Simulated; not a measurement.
Is this GaSb5 stable against decomposition?

Method: DFT PBE, scalar-relativistic, plane waves, PAW. All cells share a 420 eV cutoff and Γ-centred k meshes spaced at most about 0.3 Å⁻¹ (about 0.25 or finer for metals, 2π included). No spin polarisation.

The zero of energy is the elements' standard structures at the same level; no fitted shifts are applied.

All energies are static (0 K, no zero-point motion). These runs have no spin–orbit coupling, which can matter for Sb.

The competitors are the elements and 3 reference phases of this chemical system (from databases or known types: Ga3Sb, GaSb, GaSb3), relaxed at the same level; other known phases may be missing.

The candidate was reached from: LuCu5 type (F-43m).

```
Ga Sb
1.0
     0.00000    4.42929    4.42929
     4.42929    0.00000    4.42929
     4.42929    4.42929    0.00000
Ga Sb
1 5
Cartesian
  0.0000 0.0000 0.0000
  5.5381 5.5381 3.3205
  3.3205 5.5381 5.5381
  6.6439 6.6439 6.6439
  3.3205 3.3205 3.3205
  5.5381 3.3205 5.5381
```

Problem. Into what would it decompose?

Solution. Its formation energy is 0.354 eV/atom. The lowest competing mixture at this composition is this:

```tsv
phase	space group	source	share of atoms	ΔE_f (eV/atom)
Sb	-	element	0.6667	-0.0015
GaSb	F-43m (No. 216)	COD	0.3333	-0.166
```

The lowest database cell of Sb (-0.0015) lies slightly below the reference, hence the non-zero entry.

The mixture lies at -0.056 eV/atom, and the candidate lies 0.41 eV/atom above it. The candidate matches no cell in the subsets of the Crystallography Open Database and the Materials Project at hand. The margin is far too high for a likely synthesis.
